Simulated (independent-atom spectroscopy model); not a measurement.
# KAs₄H₃O₁₂: neutron scattering length density

Material: KAs₄H₃O₁₂, density 3.435 g/cm³ (from a DFT-relaxed cell). Computed from tabulated neutron scattering lengths and cross sections; absorption goes as the wavelength, and magnetic scattering is left out.

Wavelength 6 Å, hydrogen as deuterium at the same cell volume (the density given is that of the natural compound).

- Scattering length density: 4.64 × 10⁻⁶ Å⁻²
- Critical q: 0.0153 Å⁻¹
- Absorption coefficient: 0.260 cm⁻¹
- Incoherent coefficient: 0.0258 cm⁻¹
- N × coherent cross section (no crystal structure): 0.353 cm⁻¹
- 1/e length, absorption and incoherent: 35.0 mm
- X-ray scattering length density at Cu Kα (rₑNΣf₁, Henke): 27.0 × 10⁻⁶ Å⁻²
